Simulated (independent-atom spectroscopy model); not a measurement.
**Angle-resolved photoemission from 3.7 nm Au on Si**

Calculated: angle-resolved photoelectron peak ratio of a uniform film on a substrate, with effective attenuation lengths from TPP-2M inelastic mean free paths (nominal band gaps) corrected for elastic scattering by the single-scattering albedo, Dirac-Hartree-Slater cross sections, magic-angle geometry in the dipole approximation. Angles are from the surface normal. Film Au (17.55 g/cm³) on Si (2.33 g/cm³), photon energy 1486.7 eV, peaks Au 4d5/2 (film) and Si 2s (substrate).

Attenuation lengths: 1.10 nm for the film peak in the film, 1.24 nm for the substrate peak in the film and 2.75 nm in the substrate.

The ratio is R = R∞·[1 − exp(−d/(L_f cos θ))]/exp(−d/(L_s cos θ)), with L_f and L_s the first two lengths and R∞ = 5.306 the ratio of the bulk signals, which holds the third.

```
emission angle (°)  film/substrate ratio
                 0                   102
                10                   107
                20                   125
                30                   165
                40                   261
```
